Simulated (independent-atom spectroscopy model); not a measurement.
# Electron backscattering and penetration of Ba₂FeMoO₆

Material: Ba₂FeMoO₆, density 6.606 g/cm³ (from a cell in the Crystallography Open Database). Monte Carlo simulation with 6000 electron tracks, free-atom Dirac elastic cross sections and the Joy-Luo stopping power; no straggling, secondaries or channelling.

Beam tilt 30° from the normal.

```tsv
beam (keV)	backscatter coefficient	mean exit energy / beam energy	depth holding 99 % of tracks (nm)	median deposition depth (nm)	radius holding 90 % of exits (nm)
3	0.35	0.71	71	20	38
30	0.39	0.73	2700	780	1600
50	0.39	0.74	6200	1800	3600
```

Run: 2.6 s of CPU time on 1 thread of Intel(R) Xeon(R) Processor @ 2.60GHz (shared host), peak memory 0.87 GiB.
